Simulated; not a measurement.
Molecular dynamics on a 1×1×1 supercell (8 atoms) of Tl2HgGeTe4 (I-42m), relaxed with r2SCAN+rVV10. Forces come from r2SCAN: a Langevin thermostat at fixed volume, 1700 K, steps of 1.5 fs. Classical nuclei, no spin polarisation; a few dozen steps show the first response, not equilibrium.

```yaml
crystal:
  lattice:
    - [-4.2112600558, 4.2112600558, 3.5598889252]
    - [4.2112600558, -4.2112600558, 3.5598889252]
    - [4.2112600558, 4.2112600558, -3.5598889252]
  atoms:
    - { symbol: Tl, position: [0.5, 0.0, 0.5] }
    - { symbol: Tl, position: [0.0, 0.5, 0.5] }
    - { symbol: Ge, position: [0.0, 0.0, 0.0] }
    - { symbol: Hg, position: [0.5, 0.5, 0.0] }
    - { symbol: Te, position: [0.3985781883, 0.3985781883, 0.3497100402] }
    - { symbol: Te, position: [0.6014218117, 0.9511318519, 0.0] }
    - { symbol: Te, position: [0.0488681481, 0.0488681481, 0.6502899598] }
    - { symbol: Te, position: [0.9511318519, 0.6014218117, 0.0] }
kpoints:
  mp_grid: { grid: [2, 2, 2] }
hamiltonian:
  xc: r2scan
scf:
  occupations: { method: fermi_dirac, width: 0.146 }
md:
  ensemble: nvt_langevin
  temperature: 1700
  timestep: 1.5
  n_steps: 40
  initial_velocities: maxwell_boltzmann
  seed: 2758
```

Command: `dft run input.yaml --threads 4 --pin off --max-ram 4608MiB --backend cpu --events-out ev --progress --plain --runs-dir out`. It took 7.1 min on 4 threads of Arm Neoverse N1, with other jobs on the host; peak host memory 1.7 GiB.

```tsv
step	t (fs)	T (K)	free energy F from step 0 (meV/atom)	kinetic energy (meV/atom)	largest force (eV/Å)
0	0	1488	0.0	192.3	0.07
1	1.5	1590	0.2	205.5	0.14
2	3	1463	0.8	189.2	0.29
3	4.5	1548	1.8	200.0	0.42
4	6	1641	3.1	212.2	0.56
5	7.5	1701	4.7	219.9	0.69
6	9	1692	6.7	218.7	0.82
7	10.5	1646	8.9	212.8	0.95
8	12	1689	11.3	218.3	1.07
9	13.5	1465	13.8	189.3	1.17
10	15	1496	16.2	193.3	1.25
11	16.5	1444	18.7	186.6	1.33
12	18	1550	21.3	200.4	1.39
13	19.5	1602	24.0	207.1	1.45
14	21	1648	26.9	213.0	1.51
15	22.5	1531	29.9	197.9	1.56
16	24	1584	32.6	204.8	1.60
17	25.5	1638	35.7	211.7	1.64
18	27	1500	39.0	193.9	1.69
19	28.5	1444	42.1	186.6	1.73
20	30	1380	45.3	178.3	1.77
21	31.5	1371	48.6	177.2	1.82
22	33	1198	51.7	154.8	1.85
23	34.5	1163	54.7	150.3	1.88
24	36	1190	57.9	153.8	1.91
25	37.5	1040	61.4	134.4	1.95
26	39	1263	64.8	163.2	1.99
27	40.5	1343	68.8	173.6	2.04
28	42	1229	73.2	158.9	2.11
29	43.5	1289	77.5	166.6	2.18
30	45	1202	81.4	155.3	2.23
31	46.5	969	84.7	125.3	2.27
32	48	989	87.7	127.8	2.31
33	49.5	948	89.9	122.6	2.32
34	51	899	91.1	116.2	2.30
35	52.5	968	92.1	125.1	2.27
36	54	898	92.8	116.1	2.22
37	55.5	817	93.2	105.6	2.16
38	57	887	93.6	114.7	2.10
39	58.5	1000	94.3	129.3	2.04
40	60	1020	94.9	131.8	1.97
```

The temperature starts at 1488 K, is lowest at step 37 (817 K, 55.5 fs) and ends at 1020 K. The thermostat hasn't had time to restore it. The atoms start on their lattice sites with kinetic energy alone, so much of it first passes into potential energy. The first value is 7/8 of the setting, since velocities are drawn without the motion of the centre of mass and T is counted over all atoms. By the last step the atoms have moved 0.24 Å in the root mean square, the drift of the whole cell taken out, 0.29 Å at most.

Positions (Å) and forces (eV/Å) at step 40:
```
Tl  -0.090   4.003   0.160     0.236   0.230  -0.334
Tl   4.235   0.072  -0.253    -0.001  -0.127   0.489
Ge  -0.009   0.300  -0.002     0.480  -1.781   0.702
Hg   0.038   0.024   3.792    -0.366   0.348  -0.939
Te   1.612   1.449   1.765    -0.321  -0.035  -0.032
Te   1.414  -1.618   5.390     0.085   0.247   0.860
Te   2.838   2.593  -2.038     0.029   1.159  -0.108
Te  -1.550   1.676   5.636    -0.143  -0.041  -0.639
```
